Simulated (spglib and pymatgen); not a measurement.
Space group I4/mmm (No. 139); a = b = 3.784 Å, c = 15.010 Å, α = β = γ = 90.00°

```
atom  site  symmetry       x       y       z
----  ----  --------  ------  ------  ------
Cs      2a     4/mmm  0.0000  0.0000  0.0000
Co      4d      -4m2  0.0000  0.5000  0.2500
As      4e       4mm  0.0000  0.0000  0.3360
```

Task: Do the factor-group analysis of the Γ-point phonons.

Result: Point group 4/mmm, 5 atoms in the primitive cell, 15 modes. Γ = A1g + B1g + 2Eg + 3A2u + 3Eu. Acoustic: A2u + Eu. IR active: 2A2u + 2Eu. Raman active: A1g + B1g + 2Eg. Silent: none. (Labels as in phonopy's character tables, standard setting.)

The structure is the DFT-relaxed one (GGA, GGA+U or r2SCAN) of Materials Project entry mp-1206830. (spglib and pymatgen; tolerance 0.01 Å.)
